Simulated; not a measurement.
**La3Os: field gradients at two levels of theory**

Cell: a Materials Project structure (computed, not necessarily an observed phase).

```
CELL_PARAMETERS angstrom
7.49141 0.00000 0.00000
0.00000 10.11665 0.00000
0.00000 0.00000 6.61813
ATOMIC_POSITIONS crystal
La 0.67025 0.07025 0.32612
La 0.17025 0.42975 0.17388
La 0.32975 0.57025 0.67388
La 0.82975 0.92975 0.82612
La 0.32975 0.92975 0.67388
La 0.82975 0.57025 0.82612
La 0.67025 0.42975 0.32612
La 0.17025 0.07025 0.17388
La 0.54452 0.25000 0.84839
La 0.04452 0.25000 0.65161
La 0.45548 0.75000 0.15161
La 0.95548 0.75000 0.34839
Os 0.88098 0.25000 0.05292
Os 0.38098 0.25000 0.44708
Os 0.11902 0.75000 0.94708
Os 0.61902 0.75000 0.55292
```

Atom numbers follow the list; atoms alike are taken as one site, whose name carries the number of the first.

First run. Method: Kohn–Sham DFT, PBE, plane waves and PAW, scalar-relativistic, 420 eV cutoff, Γ-centred 4×3×5 k-points, Fermi–Dirac smearing 0.05 eV.

```csv
site,atom,V_zz (10²¹ V/m²),η
La1,1,-7.25,0.65
La9,9,5.77,0.42
Os,13,-11.11,0.58
```

Second run. The same atoms and settings, except that the functional is r2SCAN, the cutoff is 500 eV and the mesh is 5×4×5.

Problem. What does the second run give?

Solution. 

| site | atom | V_zz | η | change of V_zz |
| --- | --- | --- | --- | --- |
| La1 | 1 | -7.47 | 0.52 | -0.22 |
| La9 | 9 | 5.30 | 0.30 | -0.47 |
| Os | 13 | -13.46 | 0.60 | -2.35 |

The largest change of V_zz is on Os, from -11.11 to -13.46. In per cent, |V_zz| changes by -8 to +3 on La, +21 on Os (all sites that start above 2).

Spin–orbit coupling is left out, which by the program's warning shifts gradients at and beside heavy atoms such as Os by some per cent, and by up to a factor of two.

Run times: of two timed runs behind this (inputs of 16 atoms), the shorter took 2.4 min of wall time and the longer 6.9 min, on one thread of Arm Neoverse V2. Launch command: `dft run input.yaml --threads 1 --pin off --max-ram 3072MiB --backend cpu --events-out ev --progress --plain --runs-dir out`. The hosts were shared, and the program was a development build.
